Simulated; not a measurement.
# A Si vacancy next to a Ge vacancy in zincblende SiGe, 62 atoms, charge +1

All numbers below come from DFT, PBEsol, PAW, plane waves.

Command:

```sh
dft run in.yaml --threads 4 --pin off --max-ram 42750MiB --runs-dir r --events-out ev --progress --plain --backend cuda --devices 0, --max-vram 37GiB
```

The input less its lattice and atoms (starting moments on atoms near the defect: 3 μB in all):

```yaml
crystal:
  symmetry: { detect: false }
kpoints:
  mp_grid: { grid: [1, 1, 1], shift: [0.25, 0.25, 0.25] }
hamiltonian:
  xc: pbesol
total_charge: 1
magnetization:
  spin_polarized: true
scf:
  occupations: { method: fermi_dirac, width: 0.01 }
relax:
  f_tol: 0.03
  max_steps: 80
  escape_saddle: false
  adjacent_minimum: "off"
output:
  forces: true
  eigenvalues: true
  populations: true
  charged_corrections: { epsilon: 14 }
  write_density: true
  write_potential: true
  elf: true
  volumetric_format: npy
```

Start:

```xyz
62
Lattice="11.0795 0.0000 0.0000 0.0000 11.0795 0.0000 0.0000 0.0000 11.0795" Properties=species:S:1:pos:R:3 pbc="T T T"
Si    0.0331   11.0680    0.0015
Si   11.0677   11.0606    5.5587
Si    0.0043    5.5615    0.0295
Si    0.0307    5.5436    5.5636
Si    5.5261   11.0773   11.0790
Si    5.5438   11.0750    5.5356
Si    5.5461    5.5190   11.0745
Si    2.7362    2.7514   11.0692
Si    2.7869    2.7593    5.5923
Si    2.8159    8.3208    0.0234
Si    2.7861    8.2891    5.5011
Si    8.3087    2.7618    0.0473
Si    8.3111    2.8044    5.5271
Si    8.2912    8.3189   11.0559
Si    8.3324    8.2824    5.5360
Si    2.7685    0.0308    2.7775
Si    2.8050   11.0717    8.3116
Si    2.8189    5.5652    2.7519
Si    2.7606    5.5243    8.3194
Si    8.3111    0.0052    2.7350
Si    8.3550    0.0071    8.3108
Si    8.3157    5.5343    2.7786
Si    8.2763    5.5295    8.2844
Si   11.0694    2.7587    2.7476
Si   11.0760    2.7551    8.3416
Si    0.0308    8.3161    2.7756
Si    0.0260    8.3007    8.2942
Si    5.5429    2.7716    2.7580
Si    5.5400    2.7592    8.2937
Si    5.5394    8.3319    2.7586
Si    5.5277    8.3337    8.3051
Ge    1.4021    1.3882    1.3797
Ge    1.4212    1.4437    6.9365
Ge    1.3733    6.9076    1.3662
Ge    1.3559    6.9139    6.9473
Ge    6.9106    1.3841    1.3528
Ge    6.9172    1.3708    6.9445
Ge    6.9335    6.9041    1.3626
Ge    4.1600    4.1526    1.3656
Ge    4.1968    4.1463    6.9589
Ge    4.1528    9.7017    1.3773
Ge    4.1481    9.7149    6.9193
Ge    9.6423    4.1243    1.3738
Ge    9.6949    4.1499    6.9112
Ge    9.6880    9.6788    1.3643
Ge    9.6887    9.7108    6.9234
Ge    4.1476    1.3888    4.1182
Ge    4.1660    1.4065    9.7094
Ge    4.1803    6.9070    4.1415
Ge    4.1545    6.9477    9.6874
Ge    9.6660    1.3705    4.1301
Ge    9.7224    1.4154    9.7063
Ge    9.6699    6.9297    4.1395
Ge    9.6812    6.9424    9.6784
Ge    1.3933    4.1300    4.1859
Ge    1.4014    4.1751    9.6601
Ge    1.3787    9.6897    4.1706
Ge    1.3404    9.7114    9.7128
Ge    6.9331    4.1884    4.1296
Ge    6.9235    4.1605    9.7023
Ge    6.8996    9.6909    4.2018
Ge    6.9314    9.7150    9.6900
```

Steps:

| step | energy less the first (eV) | largest force component (eV/Å) |
| --- | --- | --- |
| start | 0.000 | 0.914 |
| 1 | -0.667 | 0.221 |
| 2 | -0.735 | 0.073 |
| 3 | -0.744 | 0.047 |
| 4 | -0.748 | 0.041 |
| 5 | -0.752 | 0.042 |
| 6 | -0.755 | 0.120 |
| 7 | -0.761 | 0.037 |
| 8 | -0.763 | 0.017 |

A structure on the way, about -0.75 eV from the start:

```xyz
62
Lattice="11.0795 0.0000 0.0000 0.0000 11.0795 0.0000 0.0000 0.0000 11.0795" Properties=species:S:1:pos:R:3 pbc="T T T"
Si    0.0112    0.0095   11.0776
Si   11.0787   11.0773    5.5367
Si   11.0702    5.5439   11.0680
Si   11.0770    5.5473    5.5402
Si    5.5439   11.0699   11.0683
Si    5.5498   11.0745    5.5403
Si    5.5305    5.5288    0.0187
Si    2.7574    2.7562   11.0586
Si    2.7872    2.7865    5.5543
Si    2.8012    8.3081   11.0618
Si    2.8567    8.2191    5.5508
Si    8.3091    2.8015   11.0601
Si    8.2207    2.8568    5.5491
Si    8.3404    8.3397    0.0128
Si    8.2409    8.2367    5.6836
Si    2.7760   11.0672    2.7716
Si    2.8120   11.0424    8.2996
Si    2.7684    5.5075    2.7745
Si    2.8164    5.5273    8.2574
Si    8.3162   11.0768    2.7967
Si    8.3277    0.0171    8.3057
Si    8.2684    5.5676    2.7958
Si    8.1845    5.7408    8.2717
Si   11.0689    2.7740    2.7712
Si   11.0424    2.8112    8.2994
Si   11.0785    8.3151    2.7964
Si    0.0192    8.3273    8.3069
Si    5.5098    2.7669    2.7752
Si    5.5289    2.8184    8.2564
Si    5.5688    8.2649    2.7992
Si    5.7368    8.1840    8.2755
Ge    1.3813    1.3795    1.3903
Ge    1.3881    1.3872    6.9280
Ge    1.3890    6.9232    1.3822
Ge    1.3931    6.9194    6.9299
Ge    6.9246    1.3872    1.3816
Ge    6.9205    1.3935    6.9290
Ge    6.9396    6.9388    1.3587
Ge    4.1294    4.1279    1.3691
Ge    4.2459    4.2484    6.7758
Ge    4.1589    9.6696    1.3974
Ge    4.2646    9.5990    6.9250
Ge    9.6723    4.1571    1.3968
Ge    9.6008    4.2638    6.9255
Ge    9.7127    9.7117    1.4073
Ge    9.6876    9.6855    6.9216
Ge    4.1390    1.3712    4.1645
Ge    4.1527    1.3897    9.6671
Ge    4.2456    6.7712    4.1675
Ge    4.2061    6.9002    9.6535
Ge    9.6595    1.4220    4.1644
Ge    9.6955    1.4013    9.6957
Ge    9.6507    6.9313    4.2052
Ge    9.6876    6.9562    9.6786
Ge    1.3713    4.1367    4.1639
Ge    1.3884    4.1509    9.6690
Ge    1.4234    9.6582    4.1644
Ge    1.4033    9.6952    9.6955
Ge    6.7747    4.2467    4.1651
Ge    6.9024    4.2076    9.6518
Ge    6.9342    9.6473    4.2071
Ge    6.9560    9.6871    9.6790
```

End:

```
Si Ge
1.0
    11.07950    0.00000    0.00000
     0.00000   11.07950    0.00000
     0.00000    0.00000   11.07950
Si Ge
31 31
Direct
  0.00146 0.00132 0.99910
  0.00043 0.00030 0.49942
  0.99806 0.50068 0.99734
  0.99781 0.50187 0.50136
  0.50077 0.99792 0.99734
  0.50190 0.99772 0.50133
  0.49763 0.49749 0.00468
  0.24875 0.24863 0.99743
  0.25046 0.25034 0.49966
  0.25331 0.74961 0.99766
  0.25788 0.74342 0.50208
  0.74970 0.25318 0.99777
  0.74344 0.25775 0.50206
  0.75380 0.75372 0.00260
  0.74495 0.74496 0.50984
  0.25071 0.99869 0.24963
  0.25613 0.99436 0.74787
  0.24771 0.49676 0.25059
  0.25455 0.50132 0.74621
  0.75073 0.00135 0.25125
  0.75236 0.00069 0.74990
  0.74662 0.50322 0.25308
  0.72658 0.52828 0.74725
  0.99879 0.25064 0.24965
  0.99447 0.25601 0.74793
  0.00144 0.75055 0.25132
  0.00081 0.75216 0.74986
  0.49685 0.24763 0.25063
  0.50142 0.25439 0.74617
  0.50339 0.74664 0.25304
  0.52855 0.72652 0.74722
  0.12487 0.12477 0.12523
  0.12513 0.12506 0.62585
  0.12513 0.62493 0.12293
  0.12524 0.62550 0.62557
  0.62500 0.12501 0.12298
  0.62560 0.12506 0.62559
  0.62630 0.62619 0.12298
  0.37120 0.37111 0.12568
  0.37918 0.37908 0.61499
  0.37535 0.87258 0.12573
  0.39088 0.86074 0.62727
  0.87267 0.37529 0.12578
  0.86086 0.39069 0.62723
  0.87788 0.87773 0.12752
  0.87489 0.87479 0.62372
  0.37396 0.12149 0.37684
  0.37460 0.12503 0.87180
  0.37946 0.61366 0.37464
  0.38165 0.62287 0.87311
  0.87237 0.12878 0.37576
  0.87533 0.12700 0.87467
  0.87262 0.62737 0.37817
  0.87244 0.62846 0.87297
  0.12157 0.37389 0.37694
  0.12516 0.37449 0.87179
  0.12886 0.87225 0.37575
  0.12703 0.87523 0.87461
  0.61355 0.37950 0.37483
  0.62295 0.38143 0.87318
  0.62749 0.87268 0.37817
  0.62858 0.87238 0.87296
```

The run converged.

Time: 18 s of wall time on one NVIDIA H100 with 4 processor threads, on a host shared with other runs; peak host memory 1.6 GiB.

(1) How much energy did the relaxation gain, and which atom moved most?

The moment started at 3 μB and ended at 1.0 μB; no other spin state is shown. 

Answers

(1) 0.76 eV in 8 steps, from a start with small random displacements; atom 31 (Si) moved 0.44 Å, the median atom 0.06 Å (drift of the whole cell removed).
